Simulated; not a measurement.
**LiBi2P3O11 — field gradients at the nuclei**

The cell is a computed structure from the Materials Project (it need not be an observed phase).

```
Li Bi P O
1.0
     6.30873   -4.74043    0.00000
     6.30873    4.74043    0.00000
    -4.65909    0.00000    8.43343
Li Bi P O
2 4 6 22
Direct
  0.48603 0.01852 0.26875
  0.98148 0.51397 0.73125
  0.12035 0.65635 0.19455
  0.65525 0.12058 0.69678
  0.34365 0.87965 0.80545
  0.87943 0.34475 0.30322
  0.44665 0.32400 0.01873
  0.05093 0.94907 0.00000
  0.32294 0.44517 0.51474
  0.67600 0.55335 0.98127
  0.94768 0.05232 0.50000
  0.55483 0.67706 0.48526
  0.00488 0.07889 0.15078
  0.07849 0.00779 0.65056
  0.24630 0.38768 0.01647
  0.46881 0.15617 0.87125
  0.57713 0.28012 0.17162
  0.03939 0.74027 0.96996
  0.38719 0.24069 0.50428
  0.50845 0.49155 0.00000
  0.15656 0.47094 0.36788
  0.27922 0.57027 0.66821
  0.73889 0.04301 0.47377
  0.25973 0.96061 0.03004
  0.71988 0.42287 0.82838
  0.84383 0.53119 0.12875
  0.49232 0.50769 0.50000
  0.61232 0.75370 0.98353
  0.95699 0.26111 0.52623
  0.42973 0.72078 0.33180
  0.52906 0.84344 0.63212
  0.75931 0.61281 0.49572
  0.92111 0.99512 0.84922
  0.99221 0.92151 0.34944
```

Atom numbers follow the list; atoms alike are taken as one site, whose name carries the number of the first.

The numbers come from a DFT calculation (r2SCAN, plane waves and PAW, scalar-relativistic, 500 eV cutoff, Γ-centred 3×3×3 k-points, Fermi–Dirac smearing 0.02 eV).

C_Q = eQV_zz/h, which is 24.18 MHz for Q = 1 b and V_zz = 10²¹ V/m²; η = (V_xx − V_yy)/V_zz. Directions are in the Cartesian axes of the cell vectors above, for the atom listed; none is given where the gradient is under 0.02 or η is above 0.95.

```tsv
site	first atom	first shell	V_zz (10²¹ V/m²)	η	direction of V_zz (x, y, z)
Li	1	3 O at 2.19–2.52 Å; also 3 O at 2.82–3.07 Å	-0.21	0.22	0.36 -0.37 0.86
Bi3	3	6 O at 2.28–2.51 Å	13.19	0.89	0.86 0.40 0.32
Bi4	4	6 O at 2.26–2.53 Å	12.26	0.84	0.73 -0.62 0.30
P7	7	4 O at 1.51–1.62 Å	5.85	0.44	0.93 0.36 0.00
P8	8	4 O at 1.53–1.58 Å	1.22	0.96	–
P9	9	4 O at 1.53–1.62 Å	5.78	0.38	0.94 -0.34 0.02
P11	11	4 O at 1.53–1.59 Å	1.67	0.98	–
O13	13	1 P at 1.53 Å, 1 Bi at 2.26 Å, angle 155°	10.86	0.18	-0.03 0.65 0.76
O14	14	1 P at 1.53 Å, 1 Bi at 2.28 Å, angle 156°	10.64	0.15	-0.03 -0.65 0.76
O15	15	1 P at 1.51 Å; also 1 Bi at 2.40 Å, 1 Li at 3.07 Å	9.10	0.34	-0.50 0.86 0.10
O16	16	1 P at 1.55 Å; also 2 Bi at 2.41–2.53 Å	8.28	0.91	0.16 0.60 0.79
O17	17	1 P at 1.54 Å; also 1 Bi at 2.32 Å, 1 Li at 2.91 Å	9.16	0.62	0.00 -0.58 0.81
O18	18	1 P at 1.58 Å, 1 Li at 2.27 Å, 1 Bi at 2.31 Å	8.59	0.91	0.82 0.57 0.04
O19	19	1 P at 1.53 Å; also 1 Bi at 2.45 Å, 1 Li at 2.52 Å	9.07	0.34	0.49 0.87 -0.01
O20	20	2 P at 1.62 Å, angle 144°	14.61	0.27	0.99 0.00 -0.13
O21	21	1 P at 1.55 Å; also 2 Bi at 2.42–2.51 Å	8.23	0.88	0.10 -0.60 0.79
O22	22	1 P at 1.53 Å; also 1 Bi at 2.38 Å, 1 Li at 2.82 Å	9.05	0.60	-0.03 0.58 0.81
O23	23	1 P at 1.59 Å, 1 Li at 2.19 Å, 1 Bi at 2.30 Å	8.76	0.87	0.82 -0.57 0.00
O27	27	2 P at 1.62 Å, angle 144°	14.42	0.27	0.99 0.00 -0.12
```

At O15, O17, O19 and O22 V_zz points along its bond to P (within 8°) in each case. At Li V_zz points along its shortest bond, to O (within 9°).

The largest force is 0.7 eV/Å, so the atoms aren't at the calculated equilibrium and relaxing them would move these values. Spin–orbit coupling is left out, which by the program's warning shifts gradients at and beside Bi by some per cent, and by up to a factor of two. With these PAW files V_zz is typically within 2 to 3 % of all-electron values, but misses above 10 % occur on Li. Where η is near 1 the sign of V_zz means little.

Hardware: 1 thread of Intel Xeon 6975P-C (Granite Rapids) (x86_64; 16 cores open to the job, memory cap 2.5 GiB, no GPU), a shared host with a load of 0.3 a core. Wall time 2.1 min, CPU time 2.1 min, peak memory 2.1 GiB.
